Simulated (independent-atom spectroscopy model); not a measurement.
Simulated for a thin foil from relativistic binary-encounter-Bethe cross sections with tabulated yields, Coster-Kronig feeding and branching; no absorption or detector response. Only a fixed set of main lines is modelled (Kα, Kβ; from Sc Lℓ, Lη, Lα, Lβ1-4,6,15, Lγ1-3; from Gd Mα and Mβ, which are rough), and Siegbahn partners within 80 eV are merged at their weighted mean. Lines under 0.5 % are left out. Conditions: 60 keV beam, spectrum up to 40 keV.

Question: Every element of the compound shows at least one peak. Which elements are present, and in what ratio?

```tsv
energy (keV)	relative intensity
0.525	100.0
0.556	5.6
0.568	1.6
0.637	41.7
0.648	12.9
0.720	2.5
1.686	2.4
1.762	0.89
1.922	61.4
1.996	26.1
2.068	3.9
2.347	0.53
5.895	51.8
6.490	6.9
14.933	20.8
16.734	3.4
```

In this model the signal per atom, relative to the largest, is 0.543 for the peak at 0.525, 0.844 for the peak at 5.895, 1.00 for the peak at 1.922.

Answer: YMnO₃. Assignments: 0.525 O Kα1,2, 0.556 Mn Lℓ, 0.568 Mn Lη, 0.637 Mn Lα1,2, 0.648 Mn Lβ1, 0.720 Mn Lβ3,4, 1.686 Y Lℓ, 1.762 Y Lη, 1.922 Y Lα1,2, 1.996 Y Lβ1, 2.068 Y Lβ3,4, 2.347 Y Lγ2,3, 5.895 Mn Kα1,2, 6.490 Mn Kβ1,3, 14.933 Y Kα1,2, 16.734 Y Kβ1,3. Intensity over signal per atom gives O 100.0/0.543 ≈ 180, Mn 51.8/0.844 ≈ 61, Y 61.4/1.00 ≈ 61, in the ratio 3 : 1 : 1.
